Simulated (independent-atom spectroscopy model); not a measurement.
# Neutron scattering length density of Er₃Sb₄Au₃

Material: Er₃Sb₄Au₃, density 10.79 g/cm³ (from a DFT-relaxed cell). Calculated from tabulated bound coherent scattering lengths (real part) and cross sections, with absorption scaled as 1/v; nuclear scattering only. The compound holds a resonant absorber, so the scattering length and the 1/v rule are uncertain.

Wavelength 4 Å.

| Quantity | Value |
| --- | --- |
| Scattering length density | 2.85 × 10⁻⁶ Å⁻² |
| Absorption coefficient | 7.25 cm⁻¹ |
| Incoherent coefficient | 0.0189 cm⁻¹ |
| N × coherent cross section (no crystal structure) | 0.249 cm⁻¹ |
| 1/e length, absorption and incoherent | 1.38 mm |
| X-ray scattering length density at Cu Kα (rₑNΣf₁, Henke) | 70.0 × 10⁻⁶ Å⁻² |
